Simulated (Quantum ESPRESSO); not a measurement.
Field gradients of PbO from the PAW reconstruction of the field gradient on a scalar-relativistic PBE ground state (a modified build of Quantum ESPRESSO, JTH datasets), 22.5 Ha, k-mesh 4×4×5 through Γ:

```
PbO
1.0
    6.10138     0.00000     0.00000
    0.00000     5.62115     0.00000
    0.00000     0.00000     4.72826
Pb O
4 4
Direct
  0.22295   0.01534   0.75000
  0.77705   0.98466   0.25000
  0.22295   0.48466   0.25000
  0.77705   0.51534   0.75000
  0.87150   0.90499   0.75000
  0.12850   0.09501   0.25000
  0.87150   0.59501   0.25000
  0.12850   0.40499   0.75000
```
Geometry: a computed entry of the Materials Project; it was not checked against measured cells. It is PbO in Pbcm; whether this form has been observed was not checked. Stability against distortions was not tested. Forces on the atoms reach 0.30 eV/Å at this level.

Vzz is the sum of three terms, each taken along its main axis: the smooth valence density, the ions (nucleus and frozen core) with the augmentation charges of all other spheres, and the all-electron minus smooth density in the atom's own sphere. The split hangs on the datasets.  Cores are frozen. Against all-electron runs on small test molecules, this scheme's |Vzz| missed by −2 to +6 % on O. Pb had no test against all-electron runs. Spin–orbit coupling is left out, a limit on Pb.

```
site                   smooth valence density  ions and other spheres  own sphere  Vzz (a.u.)
---------------------  ----------------------  ----------------------  ----------  ----------
Pb (atoms 1, 2, 3, 4)                   0.021                  -0.030           …           …
O (atoms 5, 6, 7, 8)                    0.040                   0.053           …           …
```

Problem. Fill in the missing entries.

Solution. 
- Pb (atoms 1, 2, 3, 4), own sphere: -3.568
- Pb (atoms 1, 2, 3, 4), Vzz (a.u.): -3.578
- O (atoms 5, 6, 7, 8), own sphere: 0.281
- O (atoms 5, 6, 7, 8), Vzz (a.u.): 0.374
